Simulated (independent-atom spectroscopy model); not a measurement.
Simulated: specular X-ray reflectivity by Parratt recursion with Névot-Croce roughness and Henke factors; no beam divergence or background; θ is the grazing angle of incidence, not 2θ. Photon energy 17479.3 eV (λ = 0.7093 Å).

Q: A film of ZnSe lies on Si (density 2.33 g/cm³, roughness 0.87 nm). What thickness, density and surface roughness give this curve?

```
θ (°)  log₁₀ R
 0.07    -0.03
 0.09    -0.04
 0.11    -0.07
 0.13    -0.13
 0.15    -0.43
 0.17    -1.50
 0.19    -1.20
 0.21    -1.44
 0.23    -2.19
 0.25    -2.09
 0.27    -1.94
 0.29    -2.21
 0.31    -2.77
 0.33    -2.69
 0.35    -2.50
 0.37    -2.65
 0.39    -3.07
 0.41    -3.20
 0.43    -2.99
 0.45    -3.01
 0.47    -3.27
 0.49    -3.54
 0.51    -3.43
 0.53    -3.35
 0.55    -3.48
 0.57    -3.72
 0.59    -3.78
 0.61    -3.69
 0.63    -3.71
 0.65    -3.87
 0.67    -4.01
 0.69    -3.99
 0.71    -3.96
 0.73    -4.04
 0.75    -4.16
 0.77    -4.22
 0.79    -4.21
 0.81    -4.23
 0.83    -4.31
 0.85    -4.39
 0.87    -4.42
 0.89    -4.43
 0.91    -4.47
 0.93    -4.54
 0.95    -4.59
 0.97    -4.61
 0.99    -4.64
 1.01    -4.68
 1.03    -4.73
 1.05    -4.77
 1.07    -4.80
 1.09    -4.83
 1.11    -4.87
 1.13    -4.91
 1.15    -4.94
 1.17    -4.97
 1.19    -5.01
 1.21    -5.04
 1.23    -5.08
 1.25    -5.11
```

A: The curve was made with thickness 21.7 nm, density 5.05 g/cm³ and roughness 0.14 nm. In a fit the fringe spacing fixes the thickness, the fringe contrast, and the critical angle where the film's is the higher one, the density, and the decay at high angle the roughness. Three successive clear minima on this grid, from 0.49° to 0.67°, give λ/(2Δsin θ) ≈ 23 nm without a refraction correction.
